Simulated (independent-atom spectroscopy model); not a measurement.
**X-ray reflectivity of SnO₂ / HfO₂ / BaTiO₃ / Si**

Simulated: specular X-ray reflectivity by Parratt recursion with Névot-Croce roughness and Henke factors; no beam divergence or background; θ is the grazing angle of incidence, not 2θ. Photon energy 8047.8 eV; layers from the top.

| layer | density (g/cm³) | thickness (nm) | roughness of its top (nm) |
| --- | --- | --- | --- |
| SnO₂ | 6.7 | 15.3 | 0.33 |
| HfO₂ | 9.02 | 9.31 | 0.74 |
| BaTiO₃ | 5.68 | 12.7 | 0.26 |
| Si | 2.33 | substrate | 0.71 |

```csv
θ (°),log₁₀ R
0.08,-0.02
0.11,-0.02
0.14,-0.03
0.17,-0.04
0.2,-0.05
0.23,-0.06
0.26,-0.08
0.29,-0.10
0.32,-0.15
0.35,-0.27
0.38,-0.78
0.41,-1.30
0.44,-0.87
0.47,-1.02
0.5,-1.91
0.53,-1.84
0.56,-1.71
0.59,-2.02
0.62,-2.05
0.65,-2.14
0.68,-2.34
0.71,-2.11
0.74,-2.08
0.77,-2.53
0.8,-3.60
0.83,-2.61
0.86,-2.46
0.89,-2.65
0.92,-2.82
0.95,-2.88
0.98,-3.16
1.01,-3.27
1.04,-2.93
1.07,-2.92
1.1,-3.37
1.13,-3.92
1.16,-3.25
1.19,-3.08
1.22,-3.22
1.25,-3.45
1.28,-3.62
1.31,-3.90
1.34,-3.96
1.37,-3.55
1.4,-3.42
1.43,-3.63
1.46,-4.21
1.49,-4.10
1.52,-3.76
1.55,-3.74
```

The reflectivity stays below one half from 0.38° on. Away from its ends the grid shows 8 minima deeper than 0.02 in log₁₀ R, and log₁₀ R is -3.7 at 1.55°. Above the critical angle this step would barely resolve the fastest fringes.
